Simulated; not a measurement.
Values for one crystal, relaxed and computed with plane-wave PAW r²SCAN; other levels are named.

```yaml
volume_per_atom: 10.83 Å³
electronic_character: metallic (no gap)
Formation energy from the elements (no fitted shifts): -0.36 eV/atom
Density of states at the Fermi level: 0.26 states/eV per atom (mean over ±0.08 eV)
```

### Question
Which of these materials gives this?
A. AlCo2Si2, P-3m1 (Al on 1a, Co on 2d, Si on 2d)
B. GdCo3B2, P6/mmm (Gd on 1a, B on 2c, Co on 3g)
C. YCo2Si2, I4/mmm (Y on 2a, Co on 4d, Si on 4e)
D. YSi2Pd2, I4/mmm (Y on 2a, Si on 4e, Pd on 4d)

### Answer
B, GdCo3B2, P6/mmm (Gd on 1a, B on 2c, Co on 3g)

The workflow started from an entry of the Crystallography Open Database (COD). Its standing as an ambient phase is unchecked. Symmetry was held in the r²SCAN relaxation; its stability against distortions is not shown here. Spin order of the final state: ferrimagnetic, with the Co moments opposite to those of Gd, not a proven ground state. The 4f shell is in the valence, and the state reached may lie above the lowest one. The program gave a warning on the electronic state, which may not be the lowest. No Hubbard U is applied. The references are the lowest solids computed at this level, not always the standard phases. Scalar-relativistic: spin–orbit coupling is off unless named, which matters more the heavier the elements.

Potentials: the later of the program's two PAW sets.
